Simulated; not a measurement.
TiO$_{2}$ in space group Pnma (No. 62; Ti on 4c, O on 4c, O on 4c), PBE in a plane-wave PAW code. The conduction-band minimum lies at Γ, with 1 equivalent valley. Second derivatives d²E/dk² of the lowest band at one valley (eV·Å²), along Cartesian directions:

```csv
direction,d²E/dk²
[100],4.389
[010],5.094
[001],1.092
[110],4.744
[101],2.741
[011],3.096
```

Problem. Find the principal effective masses, the density-of-states mass and the conductivity mass.

Solution. Off-diagonal terms follow from H_xy = H[110] − (H_xx + H_yy)/2, and m*/mₑ = 7.620 eV·Å² over each eigenvalue: 1.5, 1.7, 7.0. One valley's DOS mass (m₁m₂m₃)^(1/3) = 2.6, conductivity mass 3/(Σ 1/mᵢ) = 2.2 mₑ.

Problem. What effective density of states Nc follows at 300 K for parabolic valleys?

Solution. Nc = 2.509e19 × 1 × (2.6)^(3/2) ≈ 1.1e20 cm⁻³.

The first step of the workflow began from a Materials Project structure, measured or hypothetical; the Crystallography Open Database files this formula in space group No. 62, but the cells were not matched. It is not the phase usual at ambient conditions (space group No. 61, 136, 141). Symmetry was held in the PBE relaxation; whether a distortion lowers the energy is not shown. No spin polarisation was allowed.

Potentials: the later of the program's two PAW sets.

Edges and masses are those of Kohn–Sham bands, whose gap is no quasiparticle gap.
